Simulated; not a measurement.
W₂CS₂:
```yaml
crystal:
  lattice:
    - [3.09499, 0.00000, 0.00000]
    - [-1.54750, 2.68034, 0.00000]
    - [0.00000, 0.00000, 38.00000]
  atoms:
    - { symbol: S, position: [0.33333, 0.66667, 0.42284] }
    - { symbol: W, position: [0.66667, 0.33333, 0.46507] }
    - { symbol: C, position: [0.00000, 0.00000, 0.50102] }
    - { symbol: W, position: [0.33333, 0.66667, 0.53418] }
    - { symbol: S, position: [0.00000, 0.00000, 0.57716] }
```
Free-standing layer in the xy plane with vacuum along z and no interaction between images.

Relaxed with PBE.

Question: Tabulate the total density of states from plane-wave PAW PBE.

Answer: States/eV per cell of 5 atoms, means over 0.25 eV bins, energy of the bin centre from the Fermi level.

```tsv
E (eV)	total
-7.85	1.08
-7.60	1.26
-7.35	1.82
-7.10	1.94
-6.85	2.21
-6.60	1.90
-6.35	3.22
-6.10	4.21
-5.85	3.21
-5.60	5.44
-5.35	1.69
-5.10	6.49
-4.85	5.39
-4.60	3.03
-4.35	2.22
-4.10	2.46
-3.85	2.60
-3.60	3.10
-3.35	3.95
-3.10	4.39
-2.85	3.71
-2.60	4.10
-2.35	1.27
-2.10	2.26
-1.85	2.85
-1.60	1.96
-1.35	0.59
-1.10	0.36
-0.85	2.35
-0.60	2.00
-0.35	2.28
-0.10	1.74
0.15	1.54
0.40	1.78
0.65	1.23
0.90	1.61
1.15	2.51
1.40	2.36
1.65	2.58
1.90	5.13
2.15	5.21
2.40	4.47
2.65	4.99
2.90	4.92
3.15	2.56
3.40	1.38
3.65	2.25
3.90	1.42
4.15	2.04
4.40	3.81
```

Space group P3m1 (M2XT2 MXene (mixed sites)-type). The layer was typed in or built on a layer type; whether it exists free-standing was not checked. Symmetry was held in the PBE relaxation; its stability against distortions is not shown here. No spin polarisation was allowed. Scalar-relativistic: spin–orbit coupling is off unless named, which matters more the heavier the elements.

Potentials: the later of the program's two PAW sets.
